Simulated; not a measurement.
**Polymorphs of GaSeF**

Theory: DFT PBE, scalar-relativistic, plane waves, PAW. Settings: cutoff 420 eV, Γ-centred meshes spaced at most about 0.3 Å⁻¹ (2π included), Gaussian smearing. No spin polarisation.

The zero of energy is the elements' standard structures at the same level (F₂ as a molecule); no fitted shifts are applied.

All energies are static (0 K, no zero-point motion). Larger cells and other orderings weren't all tried, so the list isn't exhaustive. No dispersion correction is applied, so the spacing and binding between layers, chains or molecules are poorly described (C2/m, Cm, R3m, Imm2), and this can change margins and order among such cells. Kohn–Sham gaps at this level usually fall short of measured ones. The reference form of Se is held partly by dispersion forces, which this level lacks.

Invented guesses were relaxed alike, and ends that match in structure were merged. ΔE counts from the first row. Coordination counts F or Se atoms around Ga (for each partner element, those within 1.25 times its shortest distance or 1.15 times the sum of covalent radii, where it is the nearest in units of that sum or under 1.3).

```tsv
#	reached from	type and space group	atoms	Å³/atom	coordination	ΔE (meV/atom)	gap on mesh (eV)
1	MnOF type (P-1), changed on relaxing	C2/m (No. 12)	6	24.0	Ga 5	0	2.14
2	a relaxed cell, shaken at random and relaxed again	Cm (No. 8)	3	23.4	Ga 4	2	2.32
3	random cell	R3m (No. 160)	3	26.3	Ga 4	17	2.40
4	random cell	Imm2 (No. 44)	3	27.0	Ga 3	182	2.04
```

The first two are tied within the noise. The first: Space group C2/m (No. 12), monoclinic, a = 11.820 Å, b = 3.912 Å, c = 6.386 Å, β = 102.4°. Ga has 1 F at 1.88 Å, 1 F at 2.15 Å and 3 Se at 2.45–2.59 Å; Se has 3 Ga at 2.45–2.59 Å; F has 1 Ga at 1.88 Å, 1 Ga at 2.15 Å and 1 F at 2.44 Å. Its energy over the elements is −1.421 eV/atom. It lies below the elements, which doesn't yet make it stable against other compounds or structures. An observed structure of this formula, if there is one, may be missing.

```cif
data_structure
_symmetry_space_group_name_H-M 'C2/m'
_symmetry_Int_Tables_number 12
_cell_length_a 11.8200
_cell_length_b 3.9125
_cell_length_c 6.3862
_cell_angle_alpha 90.000
_cell_angle_beta 102.441
_cell_angle_gamma 90.000
_cell_volume 288.40
loop_
_atom_site_label
_atom_site_type_symbol
_atom_site_symmetry_multiplicity
_atom_site_Wyckoff_symbol
_atom_site_fract_x
_atom_site_fract_y
_atom_site_fract_z
_atom_site_occupancy
Ga1 Ga 4 i 0.86804 0.00000 0.53104 1
Se1 Se 4 i 0.83097 0.50000 0.73622 1
F1 F 4 i 0.95153 0.00000 0.31066 1
```

The second: Space group Cm (No. 8), monoclinic, a = 6.680 Å, b = 3.857 Å, c = 5.445 Å, β = 90.2°. Around Ga lie 1 F at 1.78 Å and 3 Se at 2.46 Å; Se has 3 Ga at 2.46 Å; F is surrounded by 1 Ga at 1.78 Å. Counting F or Se atoms around Ga, the first has Ga 5 and the second has Ga 4. Cells relaxed within their symmetry can be saddle points.

```cif
data_structure
_symmetry_space_group_name_H-M 'Cm'
_symmetry_Int_Tables_number 8
_cell_length_a 6.6797
_cell_length_b 3.8574
_cell_length_c 5.4450
_cell_angle_alpha 90.000
_cell_angle_beta 90.202
_cell_angle_gamma 90.000
_cell_volume 140.30
loop_
_atom_site_label
_atom_site_type_symbol
_atom_site_symmetry_multiplicity
_atom_site_Wyckoff_symbol
_atom_site_fract_x
_atom_site_fract_y
_atom_site_fract_z
_atom_site_occupancy
Ga1 Ga 2 a 0.59600 0.00000 0.16610 1
Se1 Se 2 a 0.26210 0.00000 0.97307 1
F1 F 2 a 0.59678 0.00000 0.49338 1
```
